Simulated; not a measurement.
MgIn₂O₄:
```
MgIn2O4
1.0
   -2.38544     2.38544     4.94815
    2.38544    -2.38544     4.94815
    2.38544     2.38544    -4.94815
In Mg O
2 1 4
Direct
  0.50000   0.50000   0.00000
  0.25000   0.75000   0.50000
  0.00000   0.00000   0.00000
  0.32926   0.84556   0.95299
  0.89257   0.37627   0.04701
  0.15444   0.10743   0.48370
  0.62373   0.67074   0.51630
```

Relaxed with PBEsol. Special points in fractions of this cell's reciprocal vectors: Γ (0.000, 0.000, 0.000); X (0.000, 0.000, 0.500); P (0.250, 0.250, 0.250); N (0.000, 0.500, 0.000); M (0.500, 0.500, -0.500); S (0.308, 0.692, -0.308); S0 (-0.308, 0.308, 0.308); R (-0.116, 0.116, 0.500); G (0.500, 0.500, -0.116).

Question: List the band energies nearest the valence-band maximum at these points for plane-wave PAW PBEsol.

Answer: In eV from the valence-band maximum; about four levels below and three above (degenerate sets whole), none deeper than 8.9 eV; points with the same levels are listed once.

```
k                    below                above
-  -----------------------  -------------------
Γ  -1.16 -0.40 -0.06 -0.06  1.40 5.84 7.28 7.28
X   -0.88 -0.63 -0.21 0.00       4.66 4.92 6.52
P   -0.93 -0.85 -0.21 0.00       4.66 4.90 6.50
N  -0.83 -0.55 -0.38 -0.22       3.87 5.01 6.93
M  -1.23 -1.17 -0.26 -0.26  3.75 4.11 5.72 5.72
S  -0.93 -0.70 -0.33 -0.21       4.14 4.98 5.72
R  -0.98 -0.64 -0.23 -0.05       4.63 4.86 6.43
```

Space group I-4. The cell is a constructed one: a structure type filled with these elements; neither database checked (COD, Materials Project) lists it. Whether it is the stable phase at ambient conditions was not checked. The cell was relaxed with PBEsol under the symmetry of its start. At this level the phase is mechanically unstable. Scalar-relativistic: spin–orbit coupling is off unless named, which matters more the heavier the elements.

Potentials: the earlier of the program's two PAW sets. The files were generated under PBE; for other functionals the program regenerates the frozen cores, and for LDA and PBEsol the local potential too.
